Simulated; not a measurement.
SiOs:
```xyz
8
Lattice="4.7578 0.0000 0.0000 0.0000 4.7578 0.0000 0.0000 0.0000 4.7578" Properties=species:S:1:pos:R:3 pbc="T T T"
Si     0.7825     1.5964     3.1614
Si     1.5964     3.1614     0.7825
Si     3.1614     0.7825     1.5964
Si     3.9754     3.9754     3.9754
Os     4.1698     2.9669     1.7909
Os     2.9669     1.7909     4.1698
Os     1.7909     4.1698     2.9669
Os     0.5880     0.5880     0.5880
```

Relaxed with r²SCAN. Independent-particle spectrum: no excitons, no local fields, no scissors shift; 0.1 eV broadening; ε₁ of the summed bands alone.

Problem. Tabulate the dielectric function from r²SCAN in a plane-wave PAW code.

Solution. 

| E (eV) | ε₁ xx | ε₂ xx |
|---|---|---|
| 0.0 | 21.58 | 0.00 |
| 0.4 | 22.49 | 0.00 |
| 0.8 | 25.55 | 4.23 |
| 1.2 | 24.09 | 8.35 |
| 1.6 | 20.31 | 8.73 |
| 2.0 | 23.05 | 12.29 |
| 2.4 | 16.04 | 13.44 |
| 2.8 | 14.91 | 13.34 |
| 3.2 | 12.31 | 18.27 |
| 3.6 | 14.11 | 11.31 |
| 4.0 | 8.84 | 16.46 |
| 4.4 | 5.07 | 11.68 |
| 4.8 | 7.59 | 13.12 |
| 5.2 | 3.05 | 12.23 |
| 5.6 | 6.67 | 9.13 |
| 6.0 | 9.53 | 12.94 |
| 6.4 | 6.61 | 15.50 |
| 6.8 | 5.43 | 15.00 |
| 7.2 | 0.92 | 16.81 |
| 7.6 | -1.29 | 14.58 |
| 8.0 | -1.52 | 13.98 |
| 8.4 | -2.09 | 13.66 |
| 8.8 | -6.49 | 11.57 |
| 9.2 | -5.44 | 9.32 |
| 9.6 | -5.93 | 7.70 |
| 10.0 | -5.08 | 6.41 |
| 10.4 | -4.69 | 5.56 |
| 10.8 | -4.41 | 5.10 |
| 11.2 | -4.45 | 4.75 |
| 11.6 | -4.02 | 3.94 |
| 12.0 | -3.71 | 3.55 |

Problem. From ε at 1.2 eV (xx: 24.09 + 8.35i), find n, k, the normal reflectivity and the absorption coefficient.

Solution. n = 4.98, k = 0.838, R = 45 %, α = 2kE/ħc = 100000 cm⁻¹.

With all bands, ε∞ without local fields is 21.7. DFPT, with local fields, gives 21.1.

Space group P2_13. The workflow started from a Materials Project entry (that database holds measured and hypothetical structures alike); the Crystallography Open Database files this formula in space group No. 198, but the cells were not matched. Its standing as an ambient phase is unchecked. Symmetry was held in the r²SCAN relaxation; its stability against distortions is not shown here. The run is not spin-polarised. Spin–orbit coupling is left out wherever it is not named.

Potentials: the later of the program's two PAW sets.
